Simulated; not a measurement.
KH built on the h-MgO prototype, relaxed with r2SCAN, was run under altered settings. All numbers are computed, without spin polarisation but where a row says otherwise.

```
K H
1.0
     4.73699    0.00000    0.00000
    -2.36850    4.10236    0.00000
     0.00000    0.00000    5.62355
K H
2 2
Cartesian
  0.0000 2.7349 1.4059
  2.3685 1.3675 4.2177
  2.3685 1.3675 1.4059
  0.0000 2.7349 4.2177
```

The base run's other keys:
```yaml
kpoints:
  mp_grid: { grid: [6, 6, 2] }
hamiltonian:
  xc: hse06
scf:
  occupations: { method: fixed }
  n_extra_bands: 5
```

It takes 10 iterations with 2089 plane waves at 420 eV and 14 k points, and leaves a mean stress of +0.08 GPa. The gap over this mesh is 4.457 eV.

Outcomes, with energy and stress as changes against the base:

| setting | outcome | ΔF (meV/atom) | Δ mean stress (GPa) | gap on the mesh (eV) | iterations |
| --- | --- | --- | --- | --- | --- |
| PBE hybrid, exx coeff 0.5, omega 0.1 1/Å | converged | – | -0.1 | 6.146 | 16 |
| PBE hybrid, exx coeff 0.4, unscreened | converged | – | -0.1 | 6.231 | 15 |
| basis.ecutrho_ratio: 2 | converged, warned | -0.2 | 0.0 | 4.458 | 10 |
| basis.ecutwfc: 40 | converged, warned | +86922 | +16.0 | 2.817 | 15 |

A dash marks a value that wasn't obtained or can't be compared. Stress is positive in compression. The base's mesh is coarse for a hybrid, so its own values aren't converged.

- PBE hybrid, exx coeff 0.5, omega 0.1 1/Å. That is 50 % exact exchange, screened with ω = 0.1 1/Å, against HSE06's 25 % screened at 0.208 1/Å. The mean stress moves by -0.1 GPa and the gap on the mesh by +1.690 eV (to 6.146). Totals of different functionals aren't comparable. The program warns that on this mesh the truncation of the exchange isn't bounded, so part of the change can be an error of the mesh.
- PBE hybrid, exx coeff 0.4, unscreened. That is 40 % exact exchange, at all ranges, against HSE06's 25 % screened at 0.208 1/Å. The mean stress moves by -0.1 GPa and the gap on the mesh by +1.775 eV (to 6.231). Totals of different functionals aren't comparable.
- basis.ecutrho_ratio: 2. Energy, stress and gap stay within 1 meV an atom, 0.1 GPa and 0.005 eV of the base. The result hardly depends on this setting here. Warned: cutoff below recommended.
- basis.ecutwfc: 40. 59 plane waves in place of 2089. The free energy moves by +86922 meV an atom, the mean stress by +16.0 GPa and the gap on the mesh by -1.639 eV (to 2.817). The basis is too small: these are errors of the cutoff. Warned: cutoff below recommended.

Within 1 meV an atom, 0.1 GPa and 0.005 eV of the base stay: basis.ecutrho_ratio: 2.

The program warns that its thresholds are loose for a hybrid's stress.

The meshes of the hybrids are coarse, so their gaps aren't converged to the digits shown.

Time and hardware: 5 timed runs behind this (inputs of 4 atoms) needed 4.5 to 68 s of wall time each (median 57 s), on 4 threads (processor not recorded). Of these: HSE06 single point, 57 s. Launch command: `dft run input.yaml --threads 4 --pin off --max-ram 3686MiB --backend cpu --events-out ev --progress --plain --runs-dir out`. The program was a development build.
